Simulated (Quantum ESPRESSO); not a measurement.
# Ge4AlSi2N: a curve over one atom's position

Simulated, not a measurement. The program is pw.x of Quantum ESPRESSO 7.5 (plane-wave density functional theory). The cell is made up: 8 atoms on a zincblende/diamond lattice, with randomly drawn elements, strain and displacements, not relaxed. PseudoDojo standard norm-conserving files (v0.5 for PBE, v0.4.1 for LDA and PBEsol) set the functional; there is no spin polarisation, spin-orbit coupling or dispersion term, and the masses in the input are unused placeholders.

Seven runs move atom 7 (N, counted in the order of the input) along x and keep all else fixed.

Input of the run at +0.0122:

```
&control calculation='scf', pseudo_dir='./dojo.nc.sr.pbe.v0_5.standard.upf', outdir='./o', disk_io='low', tprnfor=.true., tstress=.true. /
&system ibrav=0, nat=8, ntyp=4, nbnd=46, ecutwfc=84.00895049, nosym=.true., tot_charge=0,
 occupations='smearing', smearing='fd', degauss=0.0073498644
/
&electrons conv_thr=7.350e-09, electron_maxstep=60, /
ATOMIC_SPECIES
Al 1.0 Al.upf
Ge 1.0 Ge.upf
N 1.0 N.upf
Si 1.0 Si.upf
CELL_PARAMETERS angstrom
5.7179 0.0558 -0.0178
0.0558 5.9246 0.0051
-0.0178 0.0051 5.8219
ATOMIC_POSITIONS angstrom
Ge 0.0417 -0.0357 -0.0226
Ge -0.0071 2.9407 2.9389
Ge 2.9094 0.0007 2.8884
Al 2.915 3.043 -0.1507
Ge 1.5478 1.5868 1.3965
Si 1.4566 4.487 4.3875
N 4.1559 1.5414 4.3133
Si 4.19 4.5308 1.4459
K_POINTS automatic
6 6 6 1 1 1
```

```
shift of atom 7 along x (Å)  free energy less that of the input shown (eV)  Fx on atom 7 (eV/Å)  Fy on atom 7 (eV/Å)  Fz on atom 7 (eV/Å)  pressure (GPa)  iterations
                    -0.0933                                         0.0365                0.427                0.165                0.052           -8.12          12
                    -0.0247                                         0.0108                0.322                0.193                0.069           -8.19          12
                    +0.0122                                         0.0000                0.263                0.207                0.077           -8.22          12
                    +0.0255                                        -0.0033                0.241                0.213                0.080           -8.23          12
                    +0.0583                                        -0.0104                0.186                0.225                0.087           -8.25          12
                    +0.0748                                        -0.0132                0.158                0.231                0.091           -8.25          12
                    +0.1437                                        -0.0200                0.038                0.255                0.104           -8.27          12
```

A cubic fit gives dFx/dx = -1.61 eV/Å² at zero shift. Across the table the free energy follows the integral of the force to within 0.1 meV. A rerun of one of the cells at 1437 eV and a 8 x 8 x 8 mesh moved values by no more than 0.003 eV in energy, 0.02 GPa in stress and 0.006 eV/Å in force.